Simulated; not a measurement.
Input file for the program:

Input:
```yaml
crystal:
  lattice:
    - [0.0, 3.0943244282, 3.0943244282]
    - [3.0943244282, 0.0, 3.0943244282]
    - [3.0943244282, 3.0943244282, 0.0]
  atoms:
    - { symbol: In, position: [0.75, 0.75, 0.75] }
    - { symbol: As, position: [0.0, 0.0, 0.0] }
kpoints:
  mp_grid: { grid: [11, 11, 11] }
basis: { xc_grid: 2 }
hamiltonian:
  xc: pbe
  pseudopotentials: { kind: paw }
scf:
  occupations: { method: gaussian, width: 0.05 }
relax:
  f_tol: 0.01
  max_steps: 60
  cell: { stress_tol: 0.008 }
output: { eigenvalues: true }
```

Output (shortened):

```
Pseudopotential: In, paw, valence charge 13
Pseudopotential: As, paw, valence charge 15
Functional definition: PBE
Crystal: 2 atoms, lattice volume = 59.255 Å³
Basis set: ecut = 420 eV, 1139 PW (Γ), exchange–correlation on 60×60×60 points (8 copies of the dense FFT grid, shifted against one another)
Bands: 18, of which v1, the nominal top of the filled ones, is band 14 counted from 1 (13 counted from 0)
Symmetry: 24 space group operations
Space group: F-43m (ITA 216), of the structure as read, at distance tolerance 3.9e-5 Å
k-points: 56 of 1331 (time reversal used)
SCF iter   1: F=—  HF=-10454.472030 eV  |F-HF|=—  |Δ(HF+E_count)|=         —  Δρ=2.50e-3  dr2=8.28e-3  ethr=1.77e-3  ⟨swp⟩=6.1  Hψ=4920  notcnv=0
preconditioner: auto → none
SCF iter   2: F=—  HF=-10454.468962 eV  |F-HF|=—  |Δ(HF+E_count)|=   3.07e-3  Δρ=9.76e-4  dr2=6.91e-4  ethr=2.96e-5  ⟨swp⟩=2.0  Hψ=2175  notcnv=0
SCF iter   3: F=—  HF=-10454.468852 eV  |F-HF|=—  |Δ(HF+E_count)|=   1.11e-4  Δρ=2.93e-4  dr2=7.54e-5  ethr=2.47e-6  ⟨swp⟩=2.0  Hψ=1513  notcnv=0
SCF iter   4: F=—  HF=-10454.468909 eV  |F-HF|=—  |Δ(HF+E_count)|=   5.76e-5  Δρ=1.12e-4  dr2=9.86e-6  ethr=2.69e-7  ⟨swp⟩=2.0  Hψ=1231  notcnv=0
SCF iter   5: F=—  HF=-10454.468923 eV  |F-HF|=—  |Δ(HF+E_count)|=   1.37e-5  Δρ=3.39e-5  dr2=8.69e-7  ethr=3.52e-8  ⟨swp⟩=2.0  Hψ=1793  notcnv=0
SCF iter   6: F=-10454.468923 eV  HF=-10454.468923 eV  |F-HF|=2.35e-9  |Δ(HF+E_count)|=   2.35e-7  Δρ=5.53e-6  dr2=1.45e-8  ethr=3.57e-10  ⟨swp⟩=6.5  Hψ=4840  notcnv=0
SCF 1 converged in 6 iterations: F = -10454.468923 eV  dr2 = 1.45e-8
relax step   1: F+E_penalty+E_count = -10454.46892315 eV  Δ(F+E_penalty+E_count) = +0.000e0 eV  max|allowed force component| = 1.480e-16 eV/Å  Δτ_max = 0.0000 Å  P = -0.052 GPa  Ω = 59.255 Å³  (6 SCF iters, dr2 threshold 1.00e-7 eV, accepted)
Crystal: 2 atoms, lattice volume = 59.167 Å³
iter 1 solved again at ethr=7.77e-9 eV; its pass at ethr=3.10e-3 eV (dr2=2.18e-6 eV) is discarded
SCF iter   1: F=—  HF=-10454.468948 eV  |F-HF|=—  |Δ(HF+E_count)|=         —  Δρ=4.59e-5  dr2=1.65e-6  ethr=7.77e-9  ⟨swp⟩=3.0  Hψ=5775  notcnv=0
preconditioner: auto → none
SCF iter   2: F=—  HF=-10454.468949 eV  |F-HF|=—  |Δ(HF+E_count)|=   6.40e-7  Δρ=2.01e-5  dr2=2.08e-7  ethr=5.89e-9  ⟨swp⟩=2.0  Hψ=1176  notcnv=0
SCF iter   3: F=—  HF=-10454.468949 eV  |F-HF|=—  |Δ(HF+E_count)|=   2.65e-8  Δρ=6.34e-6  dr2=3.32e-8  ethr=7.42e-10  ⟨swp⟩=2.2  Hψ=1809  notcnv=0
SCF iter   4: F=-10454.468949 eV  HF=-10454.468949 eV  |F-HF|=4.67e-10  |Δ(HF+E_count)|=   2.25e-9  Δρ=1.77e-6  dr2=1.17e-9  ethr=2.38e-11  ⟨swp⟩=5.0  Hψ=3631  notcnv=0
SCF 2 converged in 4 iterations: F = -10454.468949 eV  dr2 = 1.17e-9
relax step   2: F+E_penalty+E_count = -10454.46894873 eV  Δ(F+E_penalty+E_count) = -2.559e-5 eV  max|allowed force component| = 6.187e-17 eV/Å  Δτ_max = 0.0000 Å  P = +0.021 GPa  Ω = 59.167 Å³  energy of the carried Pulay correction = +1.703e-5 eV  (4 SCF …
Crystal: 2 atoms, lattice volume = 59.192 Å³
iter 1 solved again at ethr=6.31e-10 eV; its pass at ethr=3.10e-3 eV (dr2=1.77e-7 eV) is discarded
SCF iter   1: F=—  HF=-10454.468945 eV  |F-HF|=—  |Δ(HF+E_count)|=         —  Δρ=1.23e-5  dr2=1.37e-7  ethr=6.31e-10  ⟨swp⟩=3.0  Hψ=5768  notcnv=0
preconditioner: auto → none
SCF iter   2: F=—  HF=-10454.468945 eV  |F-HF|=—  |Δ(HF+E_count)|=   8.35e-7  Δρ=5.24e-6  dr2=1.57e-8  ethr=4.88e-10  ⟨swp⟩=2.0  Hψ=1221  notcnv=0
SCF iter   3: F=—  HF=-10454.468945 eV  |F-HF|=—  |Δ(HF+E_count)|=   2.13e-9  Δρ=1.92e-6  dr2=2.81e-9  ethr=5.59e-11  ⟨swp⟩=2.0  Hψ=1785  notcnv=0
SCF iter   4: F=-10454.468945 eV  HF=-10454.468945 eV  |F-HF|=8.37e-11  |Δ(HF+E_count)|=  5.91e-10  Δρ=4.70e-7  dr2=9.58e-11  ethr=3.78e-12  ⟨swp⟩=4.1  Hψ=3330  notcnv=0
SCF 3 converged in 4 iterations: F = -10454.468945 eV  dr2 = 9.58e-11
relax step   3: F+E_penalty+E_count = -10454.46894548 eV  Δ(F+E_penalty+E_count) = +3.249e-6 eV  max|allowed force component| = 3.628e-17 eV/Å  Δτ_max = 0.0000 Å  P =  0.000 GPa  Ω = 59.192 Å³  energy of the carried Pulay correction = +1.218e-5 eV  (4 SCF …
Crystal: 2 atoms, lattice volume = 59.192 Å³
iter 1 solved again at ethr=3.39e-7 eV; its pass at ethr=3.10e-3 eV (dr2=9.48e-5 eV) is discarded
SCF iter   1: F=—  HF=-10454.468925 eV  |F-HF|=—  |Δ(HF+E_count)|=         —  Δρ=1.89e-6  dr2=5.14e-10  ethr=3.39e-7  ⟨swp⟩=2.7  Hψ=7260  notcnv=0
preconditioner: auto → none
SCF iter   2: F=—  HF=-10454.468927 eV  |F-HF|=—  |Δ(HF+E_count)|=   1.83e-6  Δρ=1.64e-6  dr2=4.39e-10  ethr=1.83e-12  ⟨swp⟩=3.4  Hψ=2621  notcnv=0
SCF iter   3: F=—  HF=-10454.468927 eV  |F-HF|=—  |Δ(HF+E_count)|=  5.46e-11  Δρ=5.86e-7  dr2=8.67e-11  ethr=1.57e-12  ⟨swp⟩=2.0  Hψ=1511  notcnv=0
SCF iter   4: F=—  HF=-10454.468927 eV  |F-HF|=—  |Δ(HF+E_count)|=  2.55e-11  Δρ=1.83e-7  dr2=9.96e-12  ethr=3.09e-13 (applied; sched 1.00e-12)  ⟨swp⟩=2.0  Hψ=1340  notcnv=0
SCF iter   5: F=—  HF=-10454.468927 eV  |F-HF|=—  |Δ(HF+E_count)|=  1.09e-11  Δρ=7.51e-8  dr2=1.57e-12  ethr=3.56e-14 (applied; sched 1.00e-12)  ⟨swp⟩=2.0  Hψ=1513  notcnv=0
SCF iter   6: F=—  HF=-10454.468927 eV  |F-HF|=—  |Δ(HF+E_count)|=    0.00e0  Δρ=5.59e-8  dr2=7.55e-13  ethr=1.00e-12  ⟨swp⟩=4.2  Hψ=3534  notcnv=0
SCF iter   7: F=-10454.468927 eV  HF=-10454.468927 eV  |F-HF|=3.64e-12  |Δ(HF+E_count)|=  3.64e-12  Δρ=1.93e-8  dr2=9.14e-14  ethr=1.00e-12  ⟨swp⟩=4.0  Hψ=3307  notcnv=0
SCF 4 converged in 7 iterations: F = -10454.468927 eV  dr2 = 9.14e-14
relax step   4: F+E_penalty+E_count = -10454.46892675 eV  Δ(F+E_penalty+E_count) = +1.873e-5 eV  max|allowed force component| = 5.002e-17 eV/Å  Δτ_max = 0.0000 Å  P = +0.000 GPa  Ω = 59.192 Å³  stress off target by 2.87e-5 GPa  SCF on the basis re-selected at …
basis re-selected at this cell: Δ(F+E_penalty+E_count) = +1.873e-5 eV, ΔP = +0.000 GPa vs the last step
the relaxation is at rest under the 24 symmetry operations that the run kept from its start: a minimum is not shown …
SCF converged after 7 iterations
Stability not checked: this state was not tested for a lower state beside it, because too few of the mixer's solves of this state at the end of the SCF gave a …
Free energy (F): -10454.468927 eV
Harris-Foulkes:  -10454.468927 eV  (|F-HF|=3.64e-12)
Internal energy: -10454.468866 eV  (E = F + TS)
E sigma→0 (E₀):  -10454.468897 eV
Entropy (-TS):   -0.000060 eV (-0.030 meV/atom)
Fermi energy:    6.980202 eV
--- Per-component energies (eV) ---
  E_band       = -333.013251
  E_kinetic    = 345.284748
  E_local      = -3366.079230  (includes V_loc(G=0)·N_el)
  E_nonlocal   = -303.383442
  E_hartree    = 1620.500652
  E_xc         = -293.865612
  E_vxc        = -177.699748  (∫ρ·V_xc dr)
  E_paw        = -5990.603072  (= ΣΔE_a)
  E_vpaw       = -72.136925  (= ΣTr[D̂ρ^β])
  E_aug_tail   = 0.000034  (compensation charges beyond the density's cutoff)
  E_ewald      = -2466.322945
  E_smearing   = -0.000060  (= −TS)
  E_closure    =  0.000000  (closes the sum)
  Σ components = -10454.468927   (vs F -10454.468927, Δ=0.00e0)
  [band-id]    e_kinetic+e_local+e_nonlocal+2·e_hartree+e_vxc+e_vpaw+e_augmentation_tail = -333.013257   (vs E_band -333.013251, Δ=-5.93e-6)
--- Forces (eV/Å), atoms counted from 1 ---
  atom   1  In     0.00000000     0.00000000     0.00000000
  atom   2  As     0.00000000     0.00000000     0.00000000
  max |Σ_I F_I| component: 8.50e-17 eV/Å
--- Stress (GPa, compression-positive) ---
        0.000029       0.000000       0.000000
        0.000000       0.000029       0.000000
        0.000000       0.000000       0.000029
  P = ⅓ Tr σ = 0.0000 GPa (0.000 kbar)
--- Band table (eV; the first three rows and the last of 56) ---
  k-point 0: bands = ["-27.9386", "-27.9386", "-27.9386", "-27.9326", "-27.9326", "-7.2980", "-7.2980", "-7.2980", "-7.1983", "-7.1983", "-4.4797", "6.4209", "6.9645", "6.9645", "6.9645", "10.8465", "10.8465", "10.8465"]
  k-point 1: bands = ["-27.9387", "-27.9386", "-27.9386", "-27.9326", "-27.9326", "-7.3061", "-7.2955", "-7.2955", "-7.1984", "-7.1984", "-4.4038", "5.4825", "6.8692", "6.8692", "7.6460", "10.8666", "10.9912", "10.9912"]
  k-point 2: bands = ["-27.9387", "-27.9386", "-27.9386", "-27.9326", "-27.9326", "-7.3270", "-7.2891", "-7.2891", "-7.1982", "-7.1982", "-4.1865", "4.2619", "6.6433", "6.6433", "8.0404", "11.2682", "11.3097", "11.3097"]
  k-point 55: bands = ["-27.9387", "-27.9386", "-27.9383", "-27.9326", "-27.9324", "-7.4207", "-7.2590", "-7.2403", "-7.2099", "-7.1915", "-2.7297", "1.5543", "4.1388", "4.6358", "10.4697", "11.3099", "12.0526", "13.2226"]
--- Relaxed structure (3 steps of the walk, 3 accepted, 1 SCFs on fresh bases) ---
  F+E_penalty+E_count = -10454.46892675 eV   max|allowed force component| = 5.002e-17 eV/Å   (the final SCF, on the basis selected at the relaxed cell)
  cell:  # Å, volume = 59.1924 Å³
    - [0.0, 3.0932277782485693, 3.0932277782485693]
    - [3.0932277782485693, 0.0, 3.0932277782485693]
    - [3.0932277782485693, 3.0932277782485693, 0.0]
  atoms:
    - { symbol: In, position: [0.7499999999999999, 0.7499999999999999, 0.7499999999999999] }
    - { symbol: As, position: [0.0, 0.0, 0.0] }
```

Cost: about 23 core-seconds (a rough figure) on shared cores.

The PBE relaxation kept the symmetry of its start. Spin–orbit coupling is left out wherever it is not named.

Potentials: the later of the program's two PAW sets.

The program is a plane-wave DFT code.
